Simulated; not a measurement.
ZnPbO3:
```
ZnPbO3
1.0
    2.71460     1.56727     4.78518
   -2.71460     1.56727     4.78518
    0.00000    -3.13455     4.78518
Zn Pb O
2 2 6
Cartesian
  0.00000   0.00000   7.18761
  0.00000   0.00000   0.00984
  0.00000   0.00000   3.13923
  0.00000   0.00000  10.31699
  1.83784   0.19774   6.37072
 -1.09017   1.49275   6.37072
 -0.74767  -1.69049   6.37072
  0.74767   1.44406   8.76331
  0.87676  -1.36953   8.76331
 -1.62443  -0.07453   8.76331
```

Relaxed with r²SCAN. Special points in fractions of this cell's reciprocal vectors: Γ (0.000, 0.000, 0.000); T (0.500, 0.500, 0.500); H2 (0.762, 0.238, 0.500); H0 (0.500, -0.238, 0.238); L (0.500, 0.000, 0.000); S0 (0.369, -0.369, 0.000); S2 (0.631, 0.000, 0.369); F (0.500, 0.000, 0.500).

**Question.** List the band energies nearest the valence-band maximum at these points for r²SCAN with spin–orbit coupling in a plane-wave PAW code.

**Answer.** In eV from the valence-band maximum; about four levels below and three above (degenerate sets whole), none deeper than 8.9 eV; points with the same levels are listed once.

```csv
k,below,above
Γ,-0.03 -0.03 0.00 0.00,0.22 0.22 3.71 3.71
T,-0.37 -0.37 -0.37 -0.37,2.81 2.81 2.81 2.81
H2,-0.29 -0.29 -0.27 -0.27,3.11 3.11 3.13 3.13
L,-0.33 -0.33 -0.32 -0.32,2.80 2.80 2.82 2.82
S0,-0.33 -0.33 -0.19 -0.18,2.93 2.95 3.15
F,-0.37 -0.37 -0.09 -0.09,2.85 2.85 3.63 3.63
```

Space group R3c. The workflow started from a Materials Project entry (that database holds measured and hypothetical structures alike); the Crystallography Open Database copy checked does not list it. The structure is of the LiNbO3 type, an ordered derivative of corundum: with Zn and Pb taken as one species it would come close to R-3c, which is no sign of site mixing. Its standing as an ambient phase is unchecked. The r²SCAN relaxation kept the symmetry of its start; of distortions, only those at the zone centre were tested.

Potentials: the later of the program's two PAW sets.
